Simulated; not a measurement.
Given:

Be5Au:
```cif
data_AuBe5
_chemical_formula_sum 'Be5 Au1'
_space_group_name_H-M_alt 'P 1'
_space_group_IT_number 1
_cell_length_a 4.32247
_cell_length_b 4.32247
_cell_length_c 4.32247
_cell_angle_alpha 60.000
_cell_angle_beta 60.000
_cell_angle_gamma 60.000
loop_
_space_group_symop_operation_xyz
  'x, y, z'
loop_
_atom_site_label
_atom_site_type_symbol
_atom_site_fract_x
_atom_site_fract_y
_atom_site_fract_z
_atom_site_occupancy
Be1 Be 0.87400 0.37533 0.37533 1
Be2 Be 0.37533 0.37533 0.37533 1
Be3 Be 0.37533 0.37533 0.87400 1
Be4 Be 0.37533 0.87400 0.37533 1
Be5 Be 0.75000 0.75000 0.75000 1
Au1 Au 0.00000 0.00000 0.00000 1
```

This is the PBE-relaxed structure.

Question: All from PBE in a plane-wave PAW code, unless another level is named. Predict the formation energy from the elements (no fitted shifts).

Answer: -0.092 eV/atom.

Question: Next, the density of states at the Fermi level?

Answer: 0.17 states/eV per atom (mean over ±0.08 eV).

Space group F-43m. The first step of the workflow began from a Materials Project structure, measured or hypothetical; the Crystallography Open Database files this formula in space group No. 216, but the cells were not matched. Whether it is the stable phase at ambient conditions was not checked. The cell was relaxed with PBE under the symmetry of its start; whether a distortion lowers the energy is not shown. The references are the lowest solids computed at this level, not always the standard phases. Spin–orbit coupling is left out wherever it is not named.

Potentials: the later of the program's two PAW sets.
